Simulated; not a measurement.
Input:

Input:
```yaml
crystal:
  lattice:
    - [1.4296496696, 0.8254086216, 4.8963787181]
    - [-1.4296496696, 0.8254086216, 4.8963787181]
    - [0.0, -1.6508172432, 4.8963787181]
  atoms:
    - { symbol: Mo, position: [0.243266319, 0.243266319, 0.243266319] }
    - { symbol: Mo, position: [0.756733681, 0.756733681, 0.756733681] }
    - { symbol: N, position: [0.0, 0.0, 0.0] }
kpoints:
  mp_grid: { grid: [17, 17, 17] }
  band_path:
    path:
      - [[0.0, 0.0, 0.0], [0.5, 0.5, 0.5], [0.8143882404, 0.1856117596, 0.5]]  # Γ-T-H_2
      - [[0.5, -0.1856117596, 0.1856117596], [0.5, 0.0, 0.0], [0.0, 0.0, 0.0], [0.3428058798, -0.3428058798, 0.0]]  # H_0-L-Γ-S_0
      - [[0.6571941202, 0.0, 0.3428058798], [0.5, 0.0, 0.5], [0.0, 0.0, 0.0]]  # S_2-F-Γ
    npoints: 16
basis: { xc_grid: 2 }
hamiltonian:
  xc: lda
  pseudopotentials: { paw: { folder: ./paw }, kind: paw }
scf:
  n_extra_bands: 8
  convergence: { dr2_threshold: 0.0000000001 }
  occupations: { method: gaussian, width: 0.05 }
checkpoint: { write: metal.run }
output:
  forces: true
  stress: true
  eigenvalues: true
  cutoff_correction: 700 eV
  dos:
    e_range: [-15.0, 12.0]
    de: 0.05
    nscf_kmesh: { grid: [25, 25, 25] }
    projected: { site_lists: { cell: [Mo, N] } }
```

Output (shortened):

```
basis.fft_grid_basis auto: the FFT boxes are laid along the combinations [[1, 0, -1], [0, 1, -1], [0, 0, 1]] of the cell's own vectors, 2.859, 2.859 and 5.167 …
Pseudopotential: Mo, paw, valence charge 14
Pseudopotential: N, paw, valence charge 5
Functional definition: SPW92
Crystal: 3 atoms, lattice volume = 34.668 Å³
Basis set: ecut = 420 eV, 671 PW (Γ), FFT grids on a1−a3, a2−a3, a3, exchange–correlation on 40×40×72 points (8 copies of the dense FFT grid, shifted against one another)
Bands: 25, of which v1, the nominal top of the filled ones, is band 17 counted from 1 (16 counted from 0)
Symmetry: 12 space group operations
Space group: R-3m (ITA 166), of the structure as read, at distance tolerance 3.3e-5 Å
k-points: 489 of 4913
SCF iter   1: F=—  HF=-10062.797600 eV  |F-HF|=—  |Δ(HF+E_count)|=         —  Δρ=1.14e-1  dr2=5.74e0  ethr=3.10e-3  ⟨swp⟩=5.5  Hψ=52295  notcnv=0  defer=17
preconditioner: auto → Kerker (q_TF=auto, 2.706 Å⁻¹)
SCF iter   2: F=—  HF=-10061.532537 eV  |F-HF|=—  |Δ(HF+E_count)|=    1.27e0  Δρ=6.59e-2  dr2=1.98e0  ethr=3.10e-3  ⟨swp⟩=2.7  Hψ=23850  notcnv=0  defer=860
SCF iter   3: F=—  HF=-10060.889550 eV  |F-HF|=—  |Δ(HF+E_count)|=   6.43e-1  Δρ=8.41e-3  dr2=4.59e-2  ethr=3.10e-3  ⟨swp⟩=3.2  Hψ=22538  notcnv=0  defer=860
SCF iter   4: F=—  HF=-10060.879683 eV  |F-HF|=—  |Δ(HF+E_count)|=   9.87e-3  Δρ=1.73e-3  dr2=3.28e-3  ethr=1.39e-4  ⟨swp⟩=2.0  Hψ=19296  notcnv=0  defer=878
SCF iter   5: F=—  HF=-10060.878921 eV  |F-HF|=—  |Δ(HF+E_count)|=   7.63e-4  Δρ=6.11e-4  dr2=1.75e-4  ethr=9.94e-6  ⟨swp⟩=2.0  Hψ=14833  notcnv=0  defer=878
SCF iter   6: F=—  HF=-10060.878879 eV  |F-HF|=—  |Δ(HF+E_count)|=   4.14e-5  Δρ=6.44e-5  dr2=1.18e-6  ethr=5.30e-7  ⟨swp⟩=2.3  Hψ=13987  notcnv=0  defer=878
SCF iter   7: F=—  HF=-10060.878879 eV  |F-HF|=—  |Δ(HF+E_count)|=   4.59e-7  Δρ=1.41e-5  dr2=5.13e-8  ethr=3.58e-9  ⟨swp⟩=2.6  Hψ=19078  notcnv=0  defer=878
SCF iter   8: F=—  HF=-10060.878879 eV  |F-HF|=—  |Δ(HF+E_count)|=   9.65e-9  Δρ=2.43e-6  dr2=1.36e-9  ethr=1.56e-10  ⟨swp⟩=2.7  Hψ=19354  notcnv=0  defer=878
SCF iter   9: F=-10060.878879 eV  HF=-10060.878879 eV  |F-HF|=2.18e-11  |Δ(HF+E_count)|=  2.40e-10  Δρ=4.74e-7  dr2=5.93e-11  ethr=1.00e-12  ⟨swp⟩=9.7  Hψ=51375  notcnv=0
SCF 1 converged in 9 iterations: F = -10060.878879 eV  dr2 = 5.93e-11
NSCF: frozen V_eff on 115 k-points
NSCF: frozen V_eff on 1469 k-points
SCF converged after 9 iterations
Free energy (F): -10060.878879 eV
Harris-Foulkes:  -10060.878879 eV  (|F-HF|=2.18e-11)
Internal energy: -10060.876491 eV  (E = F + TS)
E sigma→0 (E₀):  -10060.877685 eV
Entropy (-TS):   -0.002388 eV (-0.796 meV/atom)
Estimated correction to a cutoff of 700 eV: -0.004352 eV
Fermi energy:    21.331568 eV
--- Per-component energies (eV) ---
  E_band       = -57.745618
  E_kinetic    = 978.681937
  E_local      = -1591.770842  (includes V_loc(G=0)·N_el)
  E_nonlocal   = 342.576183
  E_hartree    = 537.986214
  E_xc         = -411.113229
  E_vxc        = -516.092583  (∫ρ·V_xc dr)
  E_paw        = -6318.407893  (= ΣΔE_a)
  E_vpaw       = -347.113835  (= ΣTr[D̂ρ^β])
  E_aug_tail   = 0.000941  (compensation charges beyond the density's cutoff)
  E_ewald      = -3599.855477
  E_core_change = 1.025675  (= ΣΔE_core)
  E_smearing   = -0.002388  (= −TS)
  E_closure    = 0.000000  (closes the sum)
  Σ components = -10060.878879   (vs F -10060.878879, Δ=0.00e0)
  [band-id]    e_kinetic+e_local+e_nonlocal+2·e_hartree+e_vxc+e_vpaw+e_augmentation_tail = -57.745772   (vs E_band -57.745618, Δ=-1.54e-4)
--- Forces (eV/Å), atoms counted from 1 ---
  atom   1  Mo     0.00000000     0.00000000     0.00149565
  atom   2  Mo     0.00000000     0.00000000    -0.00149565
  atom   3  N      0.00000000     0.00000000     0.00000000
  max |Σ_I F_I| component: 2.31e-18 eV/Å
--- Stress (GPa, compression-positive) ---
       -0.027626       0.000000       0.000000
        0.000000      -0.027626       0.000000
        0.000000       0.000000      -0.021791
  P = ⅓ Tr σ = -0.0257 GPa (-0.257 kbar)
--- Band table (eV; the first three rows and the last of 489) ---
  k-point 0: bands = ["-39.9857", "-39.8128", "-14.7195", "-13.6235", "-13.6235", "-13.6000", "-13.5000", "-13.5000", "4.4896", "13.3197", "15.8933", "15.8933", "17.3946", "19.5448", "19.7391", "19.7391", "21.0066", "21.7948", "21.7948", "22.3870", "22.3870", …
  k-point 1: bands = ["-39.9796", "-39.8096", "-14.7042", "-13.6722", "-13.6310", "-13.5885", "-13.5376", "-13.5082", "4.5287", "13.3981", "15.6792", "15.9069", "17.5497", "19.5822", "19.6541", "19.8173", "20.6119", "21.7405", "21.9079", "22.4709", "22.6164", …
  k-point 2: bands = ["-39.9620", "-39.8003", "-14.6595", "-13.7760", "-13.6524", "-13.6445", "-13.5907", "-13.5315", "4.6369", "13.6113", "15.2351", "15.9373", "17.8197", "19.3116", "19.7269", "20.0241", "20.0361", "21.7071", "21.8891", "22.6057", "23.2172", …
  k-point 488: bands = ["-39.9375", "-39.8527", "-14.3028", "-14.0565", "-13.6294", "-13.6140", "-13.5492", "-13.5257", "4.7474", "13.1360", "15.9916", "16.1171", "17.1973", "19.0901", "19.5794", "19.8914", "20.8103", "20.9085", "21.9861", "22.5305", …
```

Cost: roughly 90 core-seconds on shared cores.

The first step of the workflow began from a Materials Project structure, measured or hypothetical; the Crystallography Open Database copy checked does not list it. COD files the formula under space group No. 141, so this cell is another polymorph or a model. Its standing as an ambient phase is unchecked. Symmetry was held in the LDA relaxation; of distortions, only those at the zone centre were tested. No spin polarisation was allowed. With an odd number of electrons in the cell and no spin polarisation, the count alone makes it a metal. Spin–orbit coupling is left out wherever it is not named.

Potentials: the earlier of the program's two PAW sets. The files were generated under PBE; for other functionals the program regenerates the frozen cores, and for LDA and PBEsol the local potential too.

The program is a plane-wave DFT code.
